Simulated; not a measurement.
Property card for two-dimensional Co

Co:
```yaml
crystal:
  lattice:
    - [2.41876, 0.00000, 0.00000]
    - [-1.20938, 2.09471, 0.00000]
    - [0.00000, 0.00000, 30.00000]
  atoms:
    - { symbol: Co, position: [0.33333, 0.66667, 0.46804] }
    - { symbol: Co, position: [0.66667, 0.33333, 0.53196] }
```
The run is spin-polarised; directions of the spins, atom by atom: ↑ ↑.
Free-standing layer in the xy plane with vacuum along z and no interaction between images.

Method: r²SCAN+D4 (plane waves, PAW). Lattice and atoms are relaxed at this level; other levels are named.

**Structure**

```
Quantity                                     Value
-------------------------------------  -----------
In-plane lattice                       a = 2.419 Å
Distance between the outermost nuclei       1.92 Å
```

**Electronic structure**

```
Property                 Value
--------------------  --------
Electronic character  metallic
Work function          5.17 eV
```

**Magnetism**

```
Property                  Result
--------------  ----------------
Magnetic order     ferromagnetic
Net moment      1.75 μB per atom
```

Space group P-3m1 (started as a buckled honeycomb; so strongly buckled here that it is a close-packed double layer, each atom with six neighbours in its own plane and three in the other). The layer was typed in or built on a layer type; whether it exists free-standing was not checked. Symmetry was held in the r²SCAN+D4 relaxation; whether a distortion lowers the energy is not shown. Spin order of the final state: ferromagnetic, chosen from 4 collinear starts compared on coarse meshes (ties went to the first, and starts can fall back to one state), not a proven ground state. Other orbital occupations within this spin state were not tried. For itinerant 3d metals, meta-GGAs of the SCAN family and hybrids are commonly reported to give too large moments. The pairwise dispersion correction was not fitted to metals.

Potentials: the later of the program's two PAW sets.
